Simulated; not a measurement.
A run. Input:

Input:
```yaml
crystal:
  lattice:
    - [2.9862109607, 0.0, 0.0]
    - [-1.4931054804, 2.5861345531, 0.0]
    - [0.0, 0.0, 5.5051010011]
  atoms:
    - { symbol: Cd, position: [0.3333333333, 0.6666666667, 0.75] }
    - { symbol: Cd, position: [0.6666666667, 0.3333333333, 0.25] }
kpoints:
  mp_grid: { grid: [16, 16, 8] }
basis: { xc_grid: 2 }
hamiltonian:
  xc: pbe
  dispersion: d3bj
  pseudopotentials: { kind: paw }
scf:
  occupations: { method: gaussian, width: 0.1 }
relax:
  f_tol: 0.002
  max_steps: 60
  cell: { stress_tol: 0.008 }
output: { eigenvalues: true }
```

Output (shortened):

```
Pseudopotential: Cd, paw, valence charge 20
Functional definition: PBE
Crystal: 2 atoms, lattice volume = 42.514 Å³
Basis set: ecut = 420 eV, 823 PW (Γ), exchange–correlation on 40×40×80 points (8 copies of the dense FFT grid, shifted against one another)
Bands: 24, of which v1, the nominal top of the filled ones, is band 20 counted from 1 (19 counted from 0)
Symmetry: 24 space group operations
Space group: P63/mmc (ITA 194), of the structure as read, at distance tolerance 3.5e-5 Å
k-points: 150 of 2048
SCF iter   1: F=—  HF=-16509.784785 eV  |F-HF|=—  |Δ(HF+E_count)|=         —  Δρ=7.56e-4  dr2=2.19e-4  ethr=1.77e-3  ⟨swp⟩=5.6  Hψ=13750  notcnv=0
preconditioner: auto → Kerker (q_TF=auto, 2.701 Å⁻¹)
SCF iter   2: F=—  HF=-16509.785335 eV  |F-HF|=—  |Δ(HF+E_count)|=   5.49e-4  Δρ=4.95e-4  dr2=1.03e-4  ethr=5.48e-7  ⟨swp⟩=2.9  Hψ=8054  notcnv=0
SCF iter   3: F=—  HF=-16509.785360 eV  |F-HF|=—  |Δ(HF+E_count)|=   2.50e-5  Δρ=8.40e-5  dr2=3.46e-6  ethr=2.59e-7  ⟨swp⟩=2.8  Hψ=5350  notcnv=0
SCF iter   4: F=—  HF=-16509.785381 eV  |F-HF|=—  |Δ(HF+E_count)|=   2.09e-5  Δρ=4.36e-5  dr2=4.46e-7  ethr=8.66e-9  ⟨swp⟩=2.0  Hψ=5405  notcnv=0
iter 5 did not close the SCF: its close was put off for the readings that it lacked (scf_convergence_deferred on its scf_iter line)
SCF iter   5: F=-16509.785381 eV  HF=-16509.785381 eV  |F-HF|=2.15e-8  |Δ(HF+E_count)|=   1.52e-7  Δρ=1.14e-5  dr2=2.81e-8  ethr=1.12e-9  ⟨swp⟩=3.0  Hψ=6319  notcnv=0
SCF iter   6: F=-16509.785381 eV  HF=-16509.785381 eV  |F-HF|=3.78e-10  |Δ(HF+E_count)|=   3.04e-8  Δρ=1.87e-6  dr2=1.13e-9  ethr=7.01e-11  ⟨swp⟩=2.1  Hψ=11118  notcnv=0
SCF 1 converged in 6 iterations: F = -16509.785381 eV  dr2 = 1.13e-9
relax step   1: F+E_penalty+E_count = -16509.78538097 eV  Δ(F+E_penalty+E_count) = +0.000e0 eV  max|allowed force component| = 4.626e-17 eV/Å  Δτ_max = 0.0000 Å  P = +0.045 GPa  Ω = 42.514 Å³  (6 SCF iters, dr2 threshold 1.00e-7 eV, accepted)
Crystal: 2 atoms, lattice volume = 42.513 Å³
iter 1 solved again at ethr=9.85e-8 eV; its pass at ethr=3.10e-3 eV (dr2=3.94e-5 eV) is discarded
SCF iter   1: F=—  HF=-16509.785776 eV  |F-HF|=—  |Δ(HF+E_count)|=         —  Δρ=1.96e-4  dr2=2.12e-5  ethr=9.85e-8  ⟨swp⟩=2.2  Hψ=17303  notcnv=0
preconditioner: auto → Kerker (q_TF=auto, 2.701 Å⁻¹)
SCF iter   2: F=—  HF=-16509.785786 eV  |F-HF|=—  |Δ(HF+E_count)|=   1.07e-5  Δρ=1.34e-4  dr2=1.06e-5  ethr=5.31e-8  ⟨swp⟩=1.0  Hψ=3600  notcnv=0
SCF iter   3: F=—  HF=-16509.785785 eV  |F-HF|=—  |Δ(HF+E_count)|=   1.54e-6  Δρ=3.91e-5  dr2=6.74e-7  ethr=2.66e-8  ⟨swp⟩=1.4  Hψ=3799  notcnv=0
SCF iter   4: F=-16509.785784 eV  HF=-16509.785784 eV  |F-HF|=1.83e-8  |Δ(HF+E_count)|=   2.06e-7  Δρ=8.32e-6  dr2=3.19e-8  ethr=5.00e-10  ⟨swp⟩=5.1  Hψ=14247  notcnv=0
SCF 2 converged in 4 iterations: F = -16509.785784 eV  dr2 = 3.19e-8
relax step   2: F+E_penalty+E_count = -16509.78578442 eV  Δ(F+E_penalty+E_count) = -4.034e-4 eV  max|allowed force component| = 7.401e-17 eV/Å  Δτ_max = 0.0000 Å  P = -0.020 GPa  Ω = 42.513 Å³  energy of the carried Pulay correction = -3.053e-6 eV  (4 SCF …
Crystal: 2 atoms, lattice volume = 42.428 Å³
iter 1 solved again at ethr=3.84e-8 eV; its pass at ethr=3.10e-3 eV (dr2=1.53e-5 eV) is discarded
SCF iter   1: F=—  HF=-16509.785868 eV  |F-HF|=—  |Δ(HF+E_count)|=         —  Δρ=1.14e-4  dr2=8.22e-6  ethr=3.84e-8  ⟨swp⟩=2.5  Hψ=17303  notcnv=0
preconditioner: auto → Resta (q_TF=auto, 2.702 Å⁻¹)
SCF iter   2: F=—  HF=-16509.785879 eV  |F-HF|=—  |Δ(HF+E_count)|=   1.07e-5  Δρ=7.11e-5  dr2=3.18e-6  ethr=2.06e-8  ⟨swp⟩=1.0  Hψ=3600  notcnv=0
SCF iter   3: F=—  HF=-16509.785878 eV  |F-HF|=—  |Δ(HF+E_count)|=   4.82e-7  Δρ=2.68e-5  dr2=3.12e-7  ethr=7.96e-9  ⟨swp⟩=2.2  Hψ=5154  notcnv=0
SCF iter   4: F=-16509.785878 eV  HF=-16509.785878 eV  |F-HF|=2.80e-10  |Δ(HF+E_count)|=   7.93e-8  Δρ=2.50e-6  dr2=1.74e-9  ethr=1.51e-10  ⟨swp⟩=2.2  Hψ=12733  notcnv=0
SCF 3 converged in 4 iterations: F = -16509.785878 eV  dr2 = 1.74e-9
relax step   3: F+E_penalty+E_count = -16509.78587842 eV  Δ(F+E_penalty+E_count) = -9.400e-5 eV  max|allowed force component| = 7.864e-17 eV/Å  Δτ_max = 0.0000 Å  P = +0.061 GPa  Ω = 42.428 Å³  energy of the carried Pulay correction = +2.970e-5 eV  (4 SCF …
Crystal: 2 atoms, lattice volume = 42.495 Å³
iter 1 solved again at ethr=3.23e-9 eV; its pass at ethr=3.10e-3 eV (dr2=1.29e-6 eV) is discarded
SCF iter   1: F=—  HF=-16509.785846 eV  |F-HF|=—  |Δ(HF+E_count)|=         —  Δρ=8.98e-5  dr2=3.66e-6  ethr=3.23e-9  ⟨swp⟩=2.6  Hψ=17359  notcnv=0
preconditioner: auto → Resta (q_TF=auto, 2.701 Å⁻¹)
SCF iter   2: F=—  HF=-16509.785857 eV  |F-HF|=—  |Δ(HF+E_count)|=   1.08e-5  Δρ=3.33e-5  dr2=5.25e-7  ethr=3.23e-9  ⟨swp⟩=2.0  Hψ=5619  notcnv=0
SCF iter   3: F=—  HF=-16509.785857 eV  |F-HF|=—  |Δ(HF+E_count)|=   1.36e-7  Δρ=1.35e-5  dr2=7.09e-8  ethr=1.12e-9  ⟨swp⟩=2.5  Hψ=4909  notcnv=0
SCF iter   4: F=-16509.785857 eV  HF=-16509.785857 eV  |F-HF|=3.64e-11  |Δ(HF+E_count)|=   1.85e-9  Δρ=2.85e-6  dr2=2.07e-9  ethr=2.29e-11  ⟨swp⟩=4.0  Hψ=11912  notcnv=0
SCF 4 converged in 4 iterations: F = -16509.785857 eV  dr2 = 2.07e-9
relax step   4: F+E_penalty+E_count = -16509.78585677 eV  Δ(F+E_penalty+E_count) = +2.164e-5 eV  max|allowed force component| = 6.476e-17 eV/Å  Δτ_max = 0.0000 Å  P = -0.031 GPa  Ω = 42.495 Å³  energy of the carried Pulay correction = +2.042e-6 eV  (4 SCF …
Crystal: 2 atoms, lattice volume = 42.473 Å³
iter 1 solved again at ethr=5.03e-10 eV; its pass at ethr=3.10e-3 eV (dr2=2.01e-7 eV) is discarded
SCF iter   1: F=—  HF=-16509.785857 eV  |F-HF|=—  |Δ(HF+E_count)|=         —  Δρ=3.29e-5  dr2=4.71e-7  ethr=5.03e-10  ⟨swp⟩=2.5  Hψ=17382  notcnv=0
preconditioner: auto → Resta (q_TF=auto, 2.701 Å⁻¹)
SCF iter   2: F=—  HF=-16509.785869 eV  |F-HF|=—  |Δ(HF+E_count)|=   1.17e-5  Δρ=1.15e-5  dr2=6.34e-8  ethr=5.03e-10  ⟨swp⟩=2.3  Hψ=6291  notcnv=0
SCF iter   3: F=—  HF=-16509.785869 eV  |F-HF|=—  |Δ(HF+E_count)|=   1.79e-8  Δρ=4.67e-6  dr2=8.71e-9  ethr=1.59e-10  ⟨swp⟩=2.2  Hψ=4966  notcnv=0
SCF iter   4: F=-16509.785869 eV  HF=-16509.785869 eV  |F-HF|=1.82e-11  |Δ(HF+E_count)|=  6.55e-10  Δρ=9.75e-7  dr2=2.73e-10  ethr=8.87e-12  ⟨swp⟩=3.8  Hψ=10764  notcnv=0
SCF 5 converged in 4 iterations: F = -16509.785869 eV  dr2 = 2.73e-10
relax step   5: F+E_penalty+E_count = -16509.78586861 eV  Δ(F+E_penalty+E_count) = -1.183e-5 eV  max|allowed force component| = 4.626e-17 eV/Å  Δτ_max = 0.0000 Å  P = +0.001 GPa  Ω = 42.473 Å³  energy of the carried Pulay correction = +1.131e-5 eV  (4 SCF …
Crystal: 2 atoms, lattice volume = 42.473 Å³
Basis set: ecut = 420 eV, 823 PW (Γ), exchange–correlation on 48×48×80 points (8 copies of the dense FFT grid, shifted against one another)
iter 1 solved again at ethr=1.60e-9 eV; its pass at ethr=3.10e-3 eV (dr2=6.40e-7 eV) is discarded
SCF iter   1: F=—  HF=-16509.785835 eV  |F-HF|=—  |Δ(HF+E_count)|=         —  Δρ=1.68e-5  dr2=1.91e-8  ethr=1.60e-9  ⟨swp⟩=3.8  Hψ=23761  notcnv=0
preconditioner: auto → Resta (q_TF=auto, 2.701 Å⁻¹)
SCF iter   2: F=—  HF=-16509.785849 eV  |F-HF|=—  |Δ(HF+E_count)|=   1.41e-5  Δρ=8.66e-6  dr2=4.93e-9  ethr=4.76e-11  ⟨swp⟩=2.4  Hψ=6105  notcnv=0
SCF iter   3: F=—  HF=-16509.785849 eV  |F-HF|=—  |Δ(HF+E_count)|=   1.74e-8  Δρ=8.46e-7  dr2=1.04e-10  ethr=1.23e-11  ⟨swp⟩=2.4  Hψ=5932  notcnv=0
SCF iter   4: F=—  HF=-16509.785849 eV  |F-HF|=—  |Δ(HF+E_count)|=  7.64e-11  Δρ=1.88e-7  dr2=8.71e-12  ethr=2.60e-13 (applied; sched 1.00e-12)  ⟨swp⟩=2.0  Hψ=6170  notcnv=0
SCF iter   5: F=-16509.785849 eV  HF=-16509.785849 eV  |F-HF|=7.28e-12  |Δ(HF+E_count)|=  3.64e-12  Δρ=3.57e-8  dr2=3.26e-13  ethr=1.00e-12  ⟨swp⟩=3.0  Hψ=14551  notcnv=0
SCF 6 converged in 5 iterations: F = -16509.785849 eV  dr2 = 3.26e-13
relax step   6: F+E_penalty+E_count = -16509.78584942 eV  Δ(F+E_penalty+E_count) = +1.919e-5 eV  max|allowed force component| = 3.701e-17 eV/Å  Δτ_max = 0.0000 Å  P = +0.000 GPa  Ω = 42.473 Å³  stress off target by 3.56e-3 GPa  SCF on the basis re-selected at …
basis re-selected at this cell: Δ(F+E_penalty+E_count) = +1.919e-5 eV, ΔP =  0.000 GPa vs the last step
the relaxation is at rest under the 24 symmetry operations that the run kept from its start: a minimum is not shown …
SCF converged after 5 iterations
Stability not checked: this state was not tested for a lower state beside it, because too few of the mixer's solves of this state at the end of the SCF gave a …
Free energy (F): -16509.785849 eV
Harris-Foulkes:  -16509.785849 eV  (|F-HF|=7.28e-12)
Internal energy: -16509.783901 eV  (E = F + TS)
E sigma→0 (E₀):  -16509.784875 eV
Entropy (-TS):   -0.001948 eV (-0.974 meV/atom)
Fermi energy:    15.109284 eV
--- Per-component energies (eV) ---
  E_band       = -777.537095
  E_kinetic    = 1010.119837
  E_local      = -5806.951337  (includes V_loc(G=0)·N_el)
  E_nonlocal   = 63.984829
  E_hartree    = 2738.172235
  E_xc         = -354.822230
  E_vxc        = -445.138307  (∫ρ·V_xc dr)
  E_paw        = -8163.740836  (= ΣΔE_a)
  E_vpaw       = -1075.896632  (= ΣTr[D̂ρ^β])
  E_aug_tail   = 0.000028  (compensation charges beyond the density's cutoff)
  E_ewald      = -5995.644460
  E_disp       = -0.901969  (pairwise vdW)
  E_smearing   = -0.001948  (= −TS)
  E_closure    = 0.000000  (closes the sum)
  Σ components = -16509.785849   (vs F -16509.785849, Δ=0.00e0)
  [band-id]    e_kinetic+e_local+e_nonlocal+2·e_hartree+e_vxc+e_vpaw+e_augmentation_tail = -777.537111   (vs E_band -777.537095, Δ=-1.60e-5)
--- Forces (eV/Å), atoms counted from 1 ---
  atom   1  Cd     0.00000000     0.00000000     0.00000000
  atom   2  Cd     0.00000000     0.00000000     0.00000000
  max |Σ_I F_I| component: 0.00e0 eV/Å
--- Stress (GPa, compression-positive) ---
       -0.001343       0.000000       0.000000
        0.000000      -0.001343       0.000000
        0.000000       0.000000       0.003562
  P = ⅓ Tr σ = 0.0003 GPa (0.003 kbar)
--- Band table (eV; the first three rows and the last of 150) ---
  k-point 0: bands = ["-88.1155", "-88.1140", "-49.1773", "-49.1529", "-49.1406", "-49.1406", "-49.1377", "-49.1377", "5.1104", "5.4385", "5.7440", "5.7440", "5.8062", "5.8062", "6.0180", "6.2217", "6.2217", "6.5281", "6.5281", "12.0196", "12.3637", …
  k-point 1: bands = ["-88.1155", "-88.1141", "-49.1764", "-49.1538", "-49.1405", "-49.1405", "-49.1378", "-49.1378", "5.1227", "5.4258", "5.7417", "5.7417", "5.8005", "5.8005", "6.1177", "6.2382", "6.2382", "6.5200", "6.5200", "10.7739", "13.7690", …
  k-point 2: bands = ["-88.1153", "-88.1142", "-49.1737", "-49.1564", "-49.1402", "-49.1402", "-49.1381", "-49.1381", "5.1576", "5.3896", "5.7384", "5.7384", "5.7855", "5.7855", "6.2818", "6.2818", "6.4163", "6.4954", "6.4954", "9.5397", "15.4797", "23.3999", …
  k-point 149: bands = ["-88.1106", "-88.1106", "-49.1775", "-49.1775", "-49.1714", "-49.1714", "-49.1571", "-49.1571", "5.5094", "5.5094", "5.7258", "5.7258", "5.9188", "5.9188", "6.1062", "6.1062", "6.5339", "6.5339", "15.2733", "15.2733", "16.7649", …
--- Relaxed structure (5 steps of the walk, 5 accepted, 1 SCFs on fresh bases) ---
  F+E_penalty+E_count = -16509.78584942 eV   max|allowed force component| = 3.701e-17 eV/Å   (the final SCF, on the basis selected at the relaxed cell)
  cell:  # Å, volume = 42.4726 Å³
    - [2.994998040722847, 2.8952504145698115e-11, 0.0]
    - [-1.4974990203864968, 2.59374438753613, 0.0]
    - [0.0, 0.0, 5.467459208376102]
  atoms:
    - { symbol: Cd, position: [0.3333333333333333, 0.6666666666666666, 0.7499999999999998] }
    - { symbol: Cd, position: [0.6666666666666667, 0.33333333333333337, 0.24999999999999997] }
```

Cost: very roughly 40 core-seconds on shared cores.

Space group P6_3/mmc (hcp (Mg type)). Symmetry was held in the PBE+D3(BJ) relaxation. The pairwise dispersion correction was not fitted to metals. Spin–orbit coupling is left out wherever it is not named.

Potentials: the later of the program's two PAW sets.

The program is a plane-wave DFT code.
